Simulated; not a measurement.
A run. Input:

Input:
```yaml
crystal:
  lattice:
    - [-1.4979282661, 1.4979282661, 1.4979282661]
    - [1.4979282661, -1.4979282661, 1.4979282661]
    - [1.4979282661, 1.4979282661, -1.4979282661]
  atoms:
    - { symbol: V, position: [0.0, 0.0, 0.0] }
kpoints:
  mp_grid: { grid: [19, 19, 19] }
basis: { xc_grid: 2 }
hamiltonian:
  xc: pbe
  pseudopotentials: { paw: { folder: ./paw }, kind: paw }
scf:
  occupations: { method: gaussian, width: 0.1 }
relax:
  f_tol: 0.01
  max_steps: 60
  cell: { stress_tol: 0.015 }
output: { eigenvalues: true }
```

Output (shortened):

```
Pseudopotential: V, paw, valence charge 13
Functional definition: PBE
Crystal: 1 atoms, lattice volume = 13.444 Å³
Basis set: ecut = 420 eV, 249 PW (Γ), exchange–correlation on 36×36×36 points (8 copies of the dense FFT grid, shifted against one another)
Bands: 11, of which v1, the nominal top of the filled ones, is band 7 counted from 1 (6 counted from 0)
Symmetry: 48 space group operations
Space group: Im-3m (ITA 229), of the structure as read, at distance tolerance 2.4e-5 Å
k-points: 220 of 6859
SCF iter   1: F=—  HF=-2912.664423 eV  |F-HF|=—  |Δ(HF+E_count)|=         —  Δρ=8.17e-2  dr2=8.45e-1  ethr=3.10e-3  ⟨swp⟩=4.0  Hψ=12033  notcnv=0
preconditioner: auto → none
SCF iter   2: F=—  HF=-2912.461714 eV  |F-HF|=—  |Δ(HF+E_count)|=   2.03e-1  Δρ=4.75e-2  dr2=1.88e-1  ethr=3.10e-3  ⟨swp⟩=2.2  Hψ=6420  notcnv=0  defer=57
SCF iter   3: F=—  HF=-2912.411312 eV  |F-HF|=—  |Δ(HF+E_count)|=   5.04e-2  Δρ=1.23e-2  dr2=5.26e-3  ethr=1.45e-3  ⟨swp⟩=2.8  Hψ=4537  notcnv=0  defer=57
SCF iter   4: F=—  HF=-2912.417777 eV  |F-HF|=—  |Δ(HF+E_count)|=   6.47e-3  Δρ=1.97e-3  dr2=4.55e-4  ethr=4.05e-5  ⟨swp⟩=2.2  Hψ=4155  notcnv=0  defer=56
SCF iter   5: F=—  HF=-2912.417652 eV  |F-HF|=—  |Δ(HF+E_count)|=   1.25e-4  Δρ=9.46e-5  dr2=5.99e-7  ethr=3.50e-6  ⟨swp⟩=2.7  Hψ=3611  notcnv=0  defer=56
SCF iter   6: F=—  HF=-2912.417649 eV  |F-HF|=—  |Δ(HF+E_count)|=   2.78e-6  Δρ=5.46e-6  dr2=1.21e-9  ethr=7.69e-10  ⟨swp⟩=5.7  Hψ=10843  notcnv=0
SCF iter   7: F=-2912.417649 eV  HF=-2912.417649 eV  |F-HF|=1.14e-11  |Δ(HF+E_count)|=  1.18e-10  Δρ=5.33e-7  dr2=1.18e-11  ethr=9.27e-12  ⟨swp⟩=1.3  Hψ=6297  notcnv=0
SCF 1 converged in 7 iterations: F = -2912.417649 eV  dr2 = 1.18e-11
relax step   1: F+E_penalty+E_count = -2912.41764916 eV  Δ(F+E_penalty+E_count) = +0.000e0 eV  max|allowed force component| = 0.000e0 eV/Å  Δτ_max = 0.0000 Å  P = +0.136 GPa  Ω = 13.444 Å³  (7 SCF iters, dr2 threshold 1.00e-7 eV, accepted)
Crystal: 1 atoms, lattice volume = 13.455 Å³
iter 1 solved again at ethr=1.23e-9 eV; its pass at ethr=3.10e-3 eV (dr2=1.59e-7 eV) is discarded
SCF iter   1: F=—  HF=-2912.417640 eV  |F-HF|=—  |Δ(HF+E_count)|=         —  Δρ=3.93e-5  dr2=1.82e-7  ethr=1.23e-9  ⟨swp⟩=2.0  Hψ=15478  notcnv=0
preconditioner: auto → none
SCF iter   2: F=-2912.417640 eV  HF=-2912.417640 eV  |F-HF|=9.11e-9  |Δ(HF+E_count)|=   1.22e-7  Δρ=2.73e-5  dr2=4.59e-8  ethr=3.55e-10  ⟨swp⟩=2.1  Hψ=8585  notcnv=0
SCF 2 converged in 2 iterations: F = -2912.417640 eV  dr2 = 4.59e-8
relax step   2: F+E_penalty+E_count = -2912.41764025 eV  Δ(F+E_penalty+E_count) = +8.905e-6 eV  max|allowed force component| = 0.000e0 eV/Å  Δτ_max = 0.0000 Å  P = -0.010 GPa  Ω = 13.455 Å³  energy of the carried Pulay correction = -1.312e-5 eV  (2 SCF iters, …
Crystal: 1 atoms, lattice volume = 13.455 Å³
iter 1 solved again at ethr=2.86e-10 eV; its pass at ethr=3.10e-3 eV (dr2=3.72e-8 eV) is discarded
SCF iter   1: F=—  HF=-2912.417655 eV  |F-HF|=—  |Δ(HF+E_count)|=         —  Δρ=2.75e-5  dr2=4.71e-8  ethr=2.86e-10  ⟨swp⟩=3.0  Hψ=19568  notcnv=0
preconditioner: auto → none
SCF iter   2: F=—  HF=-2912.417654 eV  |F-HF|=—  |Δ(HF+E_count)|=   1.27e-7  Δρ=8.62e-6  dr2=8.15e-9  ethr=2.86e-10  ⟨swp⟩=2.0  Hψ=3582  notcnv=0
SCF iter   3: F=—  HF=-2912.417654 eV  |F-HF|=—  |Δ(HF+E_count)|=   1.24e-9  Δρ=5.97e-6  dr2=1.82e-9  ethr=6.27e-11  ⟨swp⟩=2.5  Hψ=3746  notcnv=0
SCF iter   4: F=—  HF=-2912.417654 eV  |F-HF|=—  |Δ(HF+E_count)|=   1.92e-9  Δρ=1.95e-6  dr2=2.45e-10  ethr=1.40e-11  ⟨swp⟩=2.0  Hψ=2960  notcnv=0
SCF iter   5: F=—  HF=-2912.417654 eV  |F-HF|=—  |Δ(HF+E_count)|=  1.24e-10  Δρ=2.41e-7  dr2=3.54e-12  ethr=1.89e-12  ⟨swp⟩=2.0  Hψ=2978  notcnv=0
SCF iter   6: F=-2912.417654 eV  HF=-2912.417654 eV  |F-HF|=4.55e-13  |Δ(HF+E_count)|=  1.36e-12  Δρ=1.53e-8  dr2=1.29e-14  ethr=1.00e-12  ⟨swp⟩=4.0  Hψ=6713  notcnv=0
SCF 3 converged in 6 iterations: F = -2912.417654 eV  dr2 = 1.29e-14
relax step   3: F+E_penalty+E_count = -2912.41765445 eV  Δ(F+E_penalty+E_count) = -1.420e-5 eV  max|allowed force component| = 0.000e0 eV/Å  Δτ_max = 0.0000 Å  P = -0.010 GPa  Ω = 13.455 Å³  stress off target by 9.59e-3 GPa  SCF on the basis re-selected at …
basis re-selected at this cell: Δ(F+E_penalty+E_count) = -1.420e-5 eV, ΔP = +0.000 GPa vs the last step
SCF converged after 6 iterations
Free energy (F): -2912.417654 eV
Harris-Foulkes:  -2912.417654 eV  (|F-HF|=4.55e-13)
Internal energy: -2912.409006 eV  (E = F + TS)
E sigma→0 (E₀):  -2912.413330 eV
Entropy (-TS):   -0.008648 eV (-8.648 meV/atom)
Fermi energy:    16.580423 eV
--- Per-component energies (eV) ---
  E_band       = -143.717811
  E_kinetic    = 295.753502
  E_local      = -979.687442  (includes V_loc(G=0)·N_el)
  E_nonlocal   = 81.509123
  E_hartree    = 408.188674
  E_xc         = -115.199828
  E_vxc        = -145.756303  (∫ρ·V_xc dr)
  E_paw        = -1125.288001  (= ΣΔE_a)
  E_vpaw       = -211.914958  (= ΣTr[D̂ρ^β])
  E_aug_tail   = 0.000915  (compensation charges beyond the density's cutoff)
  E_ewald      = -1477.685949
  E_smearing   = -0.008648  (= −TS)
  E_closure    = 0.000000  (closes the sum)
  Σ components = -2912.417654   (vs F -2912.417654, Δ=0.00e0)
  [band-id]    e_kinetic+e_local+e_nonlocal+2·e_hartree+e_vxc+e_vpaw+e_augmentation_tail = -143.717815   (vs E_band -143.717811, Δ=-4.33e-6)
--- Forces (eV/Å), atoms counted from 1 ---
  atom   1  V      0.00000000     0.00000000     0.00000000
  max |Σ_I F_I| component: 0.0 eV/Å
--- Stress (GPa, compression-positive) ---
       -0.009593       0.000000       0.000000
        0.000000      -0.009593       0.000000
        0.000000       0.000000      -0.009593
  P = ⅓ Tr σ = -0.0096 GPa (-0.096 kbar)
--- Band table (eV; the first three rows and the last of 220) ---
  k-point 0: bands = ["-47.1080", "-20.4042", "-20.4042", "-20.4042", "9.9834", "16.9959", "16.9959", "16.9959", "19.0142", "19.0142", "37.1354"]
  k-point 1: bands = ["-47.1027", "-20.4299", "-20.4121", "-20.4044", "10.0957", "16.9479", "16.9864", "17.0764", "18.9578", "19.0174", "36.9210"]
  k-point 2: bands = ["-47.0873", "-20.5039", "-20.4347", "-20.4049", "10.4244", "16.8112", "16.9437", "17.3132", "18.8234", "19.0285", "36.2872"]
  k-point 219: bands = ["-46.7738", "-21.0236", "-21.0187", "-21.0187", "13.6103", "13.6126", "20.2314", "20.2314", "20.2955", "26.5480", "26.9466"]
--- Relaxed structure (2 steps of the walk, 2 accepted, 1 SCFs on fresh bases) ---
  F+E_penalty+E_count = -2912.41765445 eV   max|allowed force component| = 0.000e0 eV/Å   (the final SCF, on the basis selected at the relaxed cell)
  cell:  # Å, volume = 13.4548 Å³
    - [-1.4983258937391604, 1.4983258937391604, 1.4983258937391604]
    - [1.4983258937391604, -1.4983258937391604, 1.4983258937391604]
    - [1.4983258937391604, 1.4983258937391604, -1.4983258937391604]
  atoms:
    - { symbol: V, position: [0.0, 0.0, 0.0] }
```

Cost: about 8 core-seconds (a rough figure) on shared cores.

The cell was relaxed with PBE under the symmetry of its start. The run is not spin-polarised.

Potentials: the earlier of the program's two PAW sets.

The program is a plane-wave DFT code.
